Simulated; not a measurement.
In plane-wave PAW PBE, La2SeO2 in the trigonal phase (P-3m1; La on 2d, O on 2d, Se on 1a) relaxes to a = 4.101 Å, c = 7.186 Å. O has 4 nearest neighbours from 2.41 Å (tetrahedral); Se has 6 nearest neighbours from 3.15 Å (octahedral). Against the elements it lies at -3.08 eV/atom, with no fitted shifts.

It is gapped at this level: 2.41 eV (indirect). The valence maximum lies at A and the conduction minimum at Γ. The electron mass is 0.90, 0.90, 0.97 mₑ (principal values).

The bulk modulus is 90.0 GPa.

The workflow started from an entry of the Crystallography Open Database (COD). Its standing as an ambient phase is unchecked. The PBE relaxation kept the symmetry of its start; its stability against distortions is not shown here. The references are the lowest solids computed at this level, not always the standard phases (solids in place of the gases). Scalar-relativistic: spin–orbit coupling is off unless named, which matters more the heavier the elements.

Potentials: the later of the program's two PAW sets.
